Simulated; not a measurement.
CoCl2:
```cif
data_Cl2Co
_chemical_formula_sum 'Co1 Cl2'
_space_group_name_H-M_alt 'P 1'
_space_group_IT_number 1
_cell_length_a 6.13372
_cell_length_b 6.13372
_cell_length_c 6.13372
_cell_angle_alpha 33.491
_cell_angle_beta 33.491
_cell_angle_gamma 33.491
loop_
_space_group_symop_operation_xyz
  'x, y, z'
loop_
_atom_site_label
_atom_site_type_symbol
_atom_site_fract_x
_atom_site_fract_y
_atom_site_fract_z
_atom_site_occupancy
Co1 Co 0.00000 0.00000 0.00000 1
Cl1 Cl 0.74280 0.74280 0.74280 1
Cl2 Cl 0.25720 0.25720 0.25720 1
```
The run started spin-polarised and ended ferromagnetic, with 3.0 μB per cell.

Relaxed with r²SCAN+D4.

Question: Which orbitals make up the states near the band edges in plane-wave PAW r²SCAN+D4?

Answer: Top 1 eV of the valence band: Co 3d 63 %, Cl 3p 36 %. Bottom 1 eV of the conduction band: Co 3d 94 %. Projections are on Löwdin-orthogonalised atomic valence shells; empty p or d shells of many metals are not among them.

Question: Tabulate the density of states.

Answer: States/eV per cell of 3 atoms, in 0.25 eV bins, energy from the valence-band maximum.

| E (eV) | total | Cl 3p | Co 3d | Co 4s |
|---|---|---|---|---|
| -5.93 | 0.00 | 0.00 | 0.00 | 0.00 |
| -5.68 | 0.25 | 0.18 | 0.02 | 0.04 |
| -5.43 | 1.19 | 0.86 | 0.14 | 0.17 |
| -5.18 | 2.53 | 1.78 | 0.37 | 0.32 |
| -4.93 | 3.52 | 2.49 | 0.67 | 0.27 |
| -4.68 | 4.86 | 2.91 | 1.68 | 0.16 |
| -4.43 | 5.70 | 3.64 | 1.83 | 0.11 |
| -4.18 | 3.76 | 2.21 | 1.41 | 0.05 |
| -3.93 | 2.04 | 1.22 | 0.75 | 0.03 |
| -3.68 | 1.57 | 1.07 | 0.44 | 0.03 |
| -3.43 | 2.69 | 1.65 | 0.96 | 0.03 |
| -3.18 | 4.53 | 3.11 | 1.31 | 0.03 |
| -2.93 | 6.70 | 4.98 | 1.60 | 0.02 |
| -2.68 | 4.73 | 3.51 | 1.14 | 0.01 |
| -2.43 | 3.01 | 2.25 | 0.71 | 0.01 |
| -2.18 | 2.47 | 1.89 | 0.55 | 0.01 |
| -1.93 | 4.96 | 1.89 | 3.00 | 0.03 |
| -1.68 | 4.63 | 2.10 | 2.48 | 0.02 |
| -1.43 | 0.85 | 0.52 | 0.33 | 0.00 |
| -1.18 | 0.35 | 0.21 | 0.13 | 0.00 |
| -0.93 | 2.38 | 1.43 | 0.91 | 0.00 |
| -0.68 | 3.66 | 2.10 | 1.53 | 0.00 |
| -0.43 | 5.25 | 1.65 | 3.52 | 0.03 |
| -0.18 | 3.43 | 0.43 | 2.97 | 0.01 |
| 0.07 | 0.95 | 0.10 | 0.85 | 0.00 |
| 0.32 | 0.00 | 0.00 | 0.00 | 0.00 |
| 0.57 | 0.00 | 0.00 | 0.00 | 0.00 |
| 0.82 | 0.00 | 0.00 | 0.00 | 0.00 |
| 1.07 | 0.00 | 0.00 | 0.00 | 0.00 |
| 1.32 | 0.00 | 0.00 | 0.00 | 0.00 |
| 1.57 | 2.43 | 0.05 | 2.34 | 0.01 |
| 1.82 | 1.57 | 0.09 | 1.45 | 0.01 |
| 2.07 | 0.00 | 0.00 | 0.00 | 0.00 |
| 2.32 | 0.00 | 0.00 | 0.00 | 0.00 |
| 2.57 | 2.96 | 0.48 | 2.39 | 0.00 |
| 2.82 | 4.48 | 0.81 | 3.56 | 0.00 |
| 3.07 | 0.55 | 0.10 | 0.44 | 0.00 |
| 3.32 | 0.00 | 0.00 | 0.00 | 0.00 |
| 3.57 | 0.00 | 0.00 | 0.00 | 0.00 |
| 3.82 | 0.00 | 0.00 | 0.00 | 0.00 |
| 4.07 | 0.00 | 0.00 | 0.00 | 0.00 |
| 4.32 | 0.00 | 0.00 | 0.00 | 0.00 |
| 4.57 | 0.00 | 0.00 | 0.00 | 0.00 |
| 4.82 | 0.00 | 0.00 | 0.00 | 0.00 |
| 5.07 | 0.01 | 0.00 | 0.00 | 0.01 |
| 5.32 | 0.06 | 0.01 | 0.00 | 0.04 |
| 5.57 | 0.23 | 0.03 | 0.00 | 0.13 |
| 5.82 | 0.40 | 0.06 | 0.00 | 0.22 |
| 6.07 | 0.77 | 0.13 | 0.00 | 0.41 |
| 6.32 | 1.23 | 0.21 | 0.00 | 0.66 |

Space group R-3m. The first step of the workflow began from a Materials Project structure, measured or hypothetical; the Crystallography Open Database files this formula in space group No. 166, but the cells were not matched. Whether it is the stable phase at ambient conditions was not checked. Symmetry was held in the r²SCAN+D4 relaxation; its stability against distortions is not shown here. The final state is ferromagnetic, the only order run, not a proven ground state. The cell computed holds one magnetic atom, so no antiferromagnetic order was within reach. Other orbital occupations within this spin state were not tried. No Hubbard U is applied.

Potentials: the later of the program's two PAW sets.
